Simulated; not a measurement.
# RaIn2 (AlB2-type structure)

Computed with an electronic-structure code (plane waves, PAW, 600 eV cutoff): PBEsol, scalar-relativistic, no spin polarisation, Γ-centred 8×8×6 mesh, 0.05 eV Gaussian smearing. The datasets are the program's generated set soft_2.

```
CELL_PARAMETERS angstrom
4.88893 0.00000 0.00000
-2.44447 4.23394 0.00000
0.00000 0.00000 5.33059
ATOMIC_POSITIONS crystal
Ra 0.00000 0.00000 0.00000
In 0.33333 0.66667 0.50000
In 0.66667 0.33333 0.50000
```

The start was a prototype's sites filled with these elements, not a measured cell.

The cell above was scaled in volume, and shape and atoms were relaxed at each volume within its symmetry. Energies are counted from the cell above.

The cell is relaxed to zero pressure at this level.

| V (Å³/atom) | ΔE (meV/atom) | P (GPa) |
| --- | --- | --- |
| 35.31 | 6.0 | 1.33 |
| 36.04 | 1.5 | 0.66 |
| 36.78 | 0.0 | 0.01 |
| 37.52 | 1.3 | -0.58 |
| 38.25 | 5.1 | -1.11 |

Question: What do the points give for the equilibrium volume, the bulk modulus and its pressure derivative (third-order Birch–Murnaghan)?

Answer: V0 = 36.79 Å³/atom, B0 = 30 GPa, B0′ isn't fixed: the energies give 3.7, and a fit of the pressures differs by over 0.35.

B0·V0 = 30.1 GPa × 36.79 Å³ = 6.92 eV/atom sets the scale: near the minimum ΔE ≈ ½ B0 V0 x², with x = V/V0 − 1, and a pressure of 0.3 GPa squeezes the volume by about 1 %. At the ends of the curve: x = −4.0 % predicts 5.6 meV/atom and the run gives 6.0; x = +4.0 % predicts 5.5 meV/atom and the run gives 5.1. Compression costs more and expansion less than the parabola says, since the crystal stiffens as it shrinks; B0′ measures that.

These numbers lack spin–orbit coupling. The run is a metal.

Wall time of the runs with 3 atoms in the input, where recorded: PBEsol fixed-volume relaxation (4 runs), 8.1 to 10 s each; PBEsol single point, 9.7 s. They ran on 4 threads (processor not recorded). The times give a sense of scale, and aren't a controlled comparison. The program was a development build.
